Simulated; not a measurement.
The relaxed structure here is a generated cell of CdSe: the first start was made by a random draw of sites in a space group, and the end was not matched to a known phase here, so it may be hypothetical. Known forms of CdSe include space group No. 186, 216.

The end point of a relaxation of CdSe. Calculation: r2SCAN (plane waves to 500 eV, PAW, scalar-relativistic).

```xyz
4
Lattice="-3.0915 3.0915 2.6264 3.0915 -3.0915 2.6264 3.0915 3.0915 -2.6264" Properties=species:S:1:pos:R:3 pbc="T T T"
Cd     0.0000     3.0915     1.3132
Cd     0.0000     0.0000     0.0000
Se     3.0915     0.0000     1.3132
Se     0.0000     0.0000     2.6264
```

Q: Determine the symmetry and give the standard cell with its independent sites.

A: Space group I4₁/amd, origin choice 1 (No. 141); a = b = 6.1829 Å, c = 5.2528 Å, α = β = γ = 90.00°

| atom | site | symmetry | x | y | z |
|---|---|---|---|---|---|
| Cd | 4a | -4m2 | 0.0000 | 0.0000 | 0.0000 |
| Se | 4b | -4m2 | 0.0000 | 0.0000 | 0.5000 |

Q: Give the shortest distances between elements (the closest pairs, up to four, under 3.6 Å).

A: Cd–Se 2.63 Å; Se–Se 3.36 Å; Cd–Cd 3.36 Å.

Volume per atom: 25.10 Å³
Band gap: no gap (metallic)
Density of states at the Fermi level: about 0.25 states/eV/atom (0.05 eV Fermi–Dirac broadening, 12×12×12 k-mesh)

No spin polarisation in the result.

The run could not lose the symmetry of its start: the end is stationary, and may be a saddle point rather than a minimum.

All atoms sit on sites fixed by symmetry, so only the cell could relax.
